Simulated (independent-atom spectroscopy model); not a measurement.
X-ray reflectivity of Ru / NiO / Si

Simulated: specular X-ray reflectivity by Parratt recursion with Névot-Croce roughness and Henke factors; no beam divergence or background; θ is the grazing angle of incidence, not 2θ. Photon energy 6930.3 eV; layers from the top.

```
layer  density (g/cm³)  thickness (nm)  roughness of its top (nm)
   Ru             11.3            17.6                       0.14
  NiO             6.62             8.5                       0.18
   Si             2.33       substrate                       0.17
```

(θ (°), log₁₀ R): (0.090, -0.01), (0.130, -0.02), (0.170, -0.03), (0.210, -0.04), (0.250, -0.04), (0.290, -0.05), (0.330, -0.07), (0.370, -0.08), (0.410, -0.10), (0.450, -0.13), (0.490, -0.20), (0.530, -0.34), (0.570, -0.64), (0.610, -1.20), (0.650, -1.12), (0.690, -1.03), (0.730, -1.34), (0.770, -2.06), (0.810, -1.84), (0.850, -1.62), (0.890, -1.75), (0.930, -2.02), (0.970, -2.14), (1.010, -2.21), (1.050, -2.49), (1.090, -2.56), (1.130, -2.25), (1.170, -2.14), (1.210, -2.30), (1.250, -2.87), (1.290, -3.34), (1.330, -2.68), (1.370, -2.49), (1.410, -2.59), (1.450, -2.91), (1.490, -3.13), (1.530, -3.06), (1.570, -3.12), (1.610, -3.32), (1.650, -3.21), (1.690, -2.95), (1.730, -2.89), (1.770, -3.11), (1.810, -3.77), (1.850, -3.93), (1.890, -3.27), (1.930, -3.09), (1.970, -3.20), (2.010, -3.53), (2.050, -3.83), (2.090, -3.70), (2.130, -3.66), (2.170, -3.80), (2.210, -3.80), (2.250, -3.56), (2.290, -3.45), (2.330, -3.58), (2.370, -4.09), (2.410, -4.68), (2.450, -3.88)

The reflectivity stays below one half from 0.53° on. Away from its ends the grid shows 10 minima deeper than 0.02 in log₁₀ R, and log₁₀ R is -3.9 at 2.45°.
